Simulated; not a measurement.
Sc$_{2}$CS$_{2}$:
```xyz
5
Lattice="3.5104 0.0000 0.0000 -1.7552 3.0401 0.0000 0.0000 0.0000 37.0000" Properties=species:S:1:pos:R:3 pbc="T T F"
S      0.0000     2.0267    15.7056
Sc     1.7552     1.0134    17.1517
C      0.0000     0.0000    18.5000
Sc     0.0000     2.0267    19.8483
S      1.7552     1.0134    21.2944
```
Free-standing layer in the xy plane with vacuum along z and no interaction between images.

Relaxed with PBE.

### Question
All from plane-wave PAW PBE, unless another level is named. Give the dynamical stability at Γ.

### Answer
no clearly imaginary mode.

### Question
Predict the highest zone-centre frequency.

### Answer
379 cm⁻¹.

Space group P-3m1 (M2XT2 MXene (fcc sites)-type). The layer was typed in or built on a layer type; whether it exists free-standing was not checked. The cell was relaxed with PBE under the symmetry of its start. The run is not spin-polarised. As this level gives no gap, phonon frequencies hold no LO–TO term and depend on the k-mesh and smearing (Fermi–Dirac, 0.1 eV here).

Potentials: the later of the program's two PAW sets.
